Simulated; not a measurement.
HfO2 (CdI2 type, P-3m1) under volume change, DFT-PBE+D3(BJ) with PAW potentials, shape and atoms relaxed at each volume.

```csv
V (Å³/atom),E − E(relaxed) (meV/atom),P (GPa),gap on the k-mesh (eV)
12.859,15.1,4.60,4.11
13.283,5.9,2.52,4.27
13.707,1.3,1.04,4.39
14.131,0.0,0.00,4.48
14.555,1.0,-0.69,4.57
14.979,3.4,-1.13,4.63
15.403,6.6,-1.38,4.67
```

Problem. What does a third-order Birch–Murnaghan fit give for V₀, B₀ and B′?

Solution. V₀ = 14.13 Å³/atom, B₀ = 28.8 GPa, B′ = 12.2.

Problem. How does the gap respond to pressure near equilibrium?

Solution. dE_g/d ln V ≈ 3.0 eV, so dE_g/dP = −(dE_g/d ln V)/B₀ ≈ -100 meV/GPa (for the gap sampled on this mesh).

The cell is a constructed one: a structure type filled with these elements; neither database checked (COD, Materials Project) lists it. It is not the phase usual at ambient conditions (monoclinic, space group No. 14). The cell was relaxed with PBE+D3(BJ) under the symmetry of its start; whether a distortion lowers the energy is not shown. No spin polarisation was allowed. Scalar-relativistic: spin–orbit coupling is off unless named, which matters more the heavier the elements.

Potentials: the earlier of the program's two PAW sets.
